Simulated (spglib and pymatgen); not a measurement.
## WS2: one structure

A powder of WS2 is trigonal.

Simulated powder pattern, Cu Kα, λ = 1.54184 Å (kinematic, ideal powder, no thermal factors, no anomalous dispersion; the 18 strongest lines at most, above 1 %, up to 2θ = 90°):

| 2θ (°) | I/Imax (%) |
|---|---|
| 3.73 | 100 |
| 7.47 | 1.2 |
| 11.22 | 12 |
| 14.97 | 5.8 |
| 32.48 | 1.5 |
| 32.70 | 2.5 |
| 33.37 | 2.6 |
| 34.46 | 2.2 |
| 35.94 | 1.5 |
| 37.76 | 4.0 |
| 39.90 | 3.8 |
| 44.94 | 1.4 |
| 47.80 | 2.8 |
| 50.85 | 1.2 |
| 57.94 | 1.2 |
| 59.22 | 1.1 |
| 60.21 | 1.0 |

Task: Assign Miller indices and find the cell.

Result: Centring P, a = 3.183 Å, b = 3.183 Å, c = 23.669 Å, α = 90.00°, β = 90.00°, γ = 120.00°. Lines: 3.73° (0001), 7.47° (0002), 11.22° (0003), 14.97° (0004), 32.48° (1 0 -1 0), 32.70° (1 0 -1 1), 33.37° (0 1 -1 2)+(1 0 -1 2), 34.46° (0 1 -1 3)+(1 0 -1 3), 35.94° (1 0 -1 4)+(0 1 -1 4), 37.76° (1 0 -1 5)+(0 1 -1 5), 39.90° (0 1 -1 6)+(1 0 -1 6), 44.94° (1 0 -1 8)+(0 1 -1 8), 47.80° (1 0 -1 9)+(0 1 -1 9), 50.85° (0 1 -1 10)+(1 0 -1 10), 57.94° (1 1 -2 0), 59.22° (1 1 -2 3), 60.21° (1 1 -2 4). The structure behind the pattern has space group P-3m1 (No. 164); the lines alone need not fix it.

The structure is the DFT-relaxed one (GGA, GGA+U or r2SCAN) of Materials Project entry mp-1023925. Worked out with spglib and pymatgen to 0.01 Å.
